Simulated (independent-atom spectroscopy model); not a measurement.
**Photoelectron survey of NaMo₆Se₈**

Material: NaMo₆Se₈, density 6.593 g/cm³ (from a cell in the Crystallography Open Database). Simulated without chemical shifts from Dirac-Slater cross sections, dipole angular factors and TPP-2M paths; analyser transmission is flat. The TPP-2M gap parameter is set to 0, which shortens the paths if the solid is an insulator. Listed are full shells bound by more than 14 eV, with kinetic energy above 150 eV and area above 1 % of the strongest (a doublet is listed only if both partners pass the cuts on binding and kinetic energy, and then whole if its stronger partner passes 1 %); Auger lines and the 2s levels of N, O and F are left out, and shallow levels are bands in real solids.

Conditions: photon energy 1486.7 eV, 60° between source and analyser.

```csv
binding energy (eV),assignment,relative intensity
35.5,Mo 4p3/2,17.8
37.6,Mo 4p1/2,9.2
54.6,Se 3d5/2,35.5
55.5,Se 3d3/2,24.4
63.2,Mo 4s,9.1
63.5,Na 2s,1.5
160.7,Se 3p3/2,76.6
166.5,Se 3p1/2,39.6
227.9,Mo 3d5/2,100.0
229.6,Se 3s,36.2
231.1,Mo 3d3/2,68.9
394.0,Mo 3p3/2,99.6
411.6,Mo 3p1/2,50.1
506.3,Mo 3s,37.4
1070.8,Na 1s,12.3
```

Question: How do the shares of the listed intensity compare with the atomic fractions?

Answer: Mo: 63.4 % of the intensity, 40.0 % of the atoms; Se: 34.3 % of the intensity, 53.3 % of the atoms; Na: 2.2 % of the intensity, 6.7 % of the atoms. Subshell cross sections and mean free paths differ from peak to peak.
